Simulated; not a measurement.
# How far is this LuBi3 from the hull?

Computed with DFT PBE, scalar-relativistic, plane waves, PAW. All cells share a 420 eV cutoff and Γ-centred k meshes spaced at most about 0.3 Å⁻¹ (about 0.25 or finer for metals, 2π included). No spin polarisation.

Energies over the elements count from the elements' standard structures at the same level, with no fitted energy shifts.

All energies are static (0 K, no zero-point motion). Spin–orbit coupling, which can matter for Bi, is left out.

The competitors are the elements and 2 reference phases of this chemical system (from databases or known types: Lu5Bi3, LuBi), relaxed at the same level; other known phases may be missing.

The candidate was reached from: PrMg3 type (Fm-3m).

```
Lu Bi
1.0
     0.00000    3.93791    3.93791
     3.93791    0.00000    3.93791
     3.93791    3.93791    0.00000
Lu Bi
1 3
Direct
  0.00000 0.00000 0.00000
  0.50000 0.50000 0.50000
  0.25000 0.25000 0.25000
  0.75000 0.75000 0.75000
```

Task: Is it stable, and against what?

Result: Not stable. Its formation energy is -0.069 eV/atom. The lowest competing mixture at this composition is this:

```csv
phase,space group,source,share of atoms,ΔE_f (eV/atom)
Bi,-,element,0.5000,-0.0015
LuBi,Fm-3m (No. 225),Materials Project,0.5000,-0.714
```

The lowest database cell of Bi (-0.0015) lies slightly below the reference, hence the non-zero entry.

The mixture lies at -0.358 eV/atom, and the candidate lies 0.29 eV/atom above it. The candidate matches no cell in the subsets of the Crystallography Open Database and the Materials Project at hand. A phase this far over the hull is unlikely to be made. It has the BiF3 (D0_3) type.
